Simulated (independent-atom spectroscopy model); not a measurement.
Cr₂CdS₄: calculated X-ray and electron spectroscopy data

Density 4.293 g/cm³ (from a cell in the Crystallography Open Database); formula mass 345 g/mol; mass fractions Cr 30.2 %, Cd 32.6 %, S 37.2 %.

**Photon attenuation.** Mixture-rule values, computed from tabulated elemental coefficients (Elam et al. 2002): photoabsorption, coherent and incoherent scattering.

```
hν (keV)  μ/ρ (cm²/g)  half-value layer (mm)  photo (%)  coherent (%)  incoherent (%)
    3.29        637.9                0.00253       99.5           0.5             0.0
    6.39        347.5                0.00465       99.4           0.6             0.0
    7.94        188.7                0.00856       99.0           0.9             0.0
   8.048        181.4                0.00890       99.0           1.0             0.0
      15        33.19                 0.0486       96.9           2.7             0.3
   17.48        21.67                 0.0745       96.0           3.5             0.5
   59.54        2.440                  0.662       89.7           4.8             5.5
   122.1       0.4321                   3.74       63.5           7.7            28.9
     150       0.2924                   5.52       51.4           7.8            40.8
     300       0.1240                   13.0       16.5           5.0            78.6
```

**Electron-excited X-ray lines.** Line intensities are computed for a thin foil, without absorption or detector efficiency. Only a fixed set of main lines is modelled (Kα, Kβ; from Sc Lℓ, Lη, Lα, Lβ1-4,6,15, Lγ1-3; from Gd Mα and Mβ, which are rough), and Siegbahn partners within 80 eV are merged at their weighted mean. Lines under 0.5 % are left out.

Conditions: 60 keV beam, spectrum up to 40 keV.

```
energy (keV)  assignment  relative intensity
       0.500       Cr Lℓ                 5.0
       0.510       Cr Lη                 1.5
       0.572    Cr Lα1,2                31.3
       0.581      Cr Lβ1                 9.8
       0.652    Cr Lβ3,4                 2.2
       2.307     S Kα1,2               100.0
       2.464     S Kβ1,3                 6.2
       2.767       Cd Lℓ                0.97
       3.133    Cd Lα1,2                26.0
       3.317      Cd Lβ1                10.0
       3.389    Cd Lβ3,4                 2.5
       3.528   Cd Lβ2,15                 2.6
       3.718      Cd Lγ1                 1.0
       5.412    Cr Kα1,2                48.9
       5.947    Cr Kβ1,3                 6.3
      22.984      Cd Kα2                 1.3
      23.174      Cd Kα1                 2.5
      26.083    Cd Kβ1,3                0.70
```

**Core-loss edges.** Simulated for a thin specimen: atoms × partial cross section (first Born approximation, Dirac-Hartree-Slater continuum), single scattering, no white lines or giant resonances. Listed are K, p, d and f edges from 35 to 3200 eV; where a pair is split by more than 0.35 of the window only the lower edge is given, and overlap of windows is ignored.

Conditions: 100 keV beam, collection semi-angle 10 mrad, window 200 eV.

```tsv
edge (eV)	assignment	relative intensity	cross section (b)
42	Cr M2,3	64.7	90200
64	Cd N2,3	16.0	44700
162	S L2,3	100.0	69700
405	Cd M4,5	8.0	22200
574	Cr L2,3	4.5	6300
618	Cd M2,3	0.73	2040
2472	S K	0.034	23.7
```

**Photoelectron survey.** Simulated without chemical shifts from Dirac-Slater cross sections, dipole angular factors and TPP-2M paths; analyser transmission is flat. The TPP-2M gap parameter is set to 0, which shortens the paths if the solid is an insulator. Listed are full shells bound by more than 14 eV, with kinetic energy above 150 eV and area above 1 % of the strongest (a doublet is listed only if both partners pass the cuts on binding and kinetic energy, and then whole if its stronger partner passes 1 %); Auger lines and the 2s levels of N, O and F are left out, and shallow levels are bands in real solids.

Conditions: photon energy 1486.7 eV, 45° between source and analyser.

```
binding energy (eV)  assignment  relative intensity
               42.2       Cr 3p                21.9
               63.9       Cd 4p                20.0
               74.1       Cr 3s                10.1
              109.8       Cd 4s                 5.7
              162.5     S 2p3/2                40.2
              163.6     S 2p1/2                20.5
              230.9        S 2s                44.4
              405.2    Cd 3d5/2                91.3
              411.9    Cd 3d3/2                62.6
              574.1    Cr 2p3/2               100.0
              583.8    Cr 2p1/2                51.5
              618.4    Cd 3p3/2                53.4
              652.6    Cd 3p1/2                25.8
              696.0       Cr 2s                43.2
              772.0       Cd 3s                15.8
```
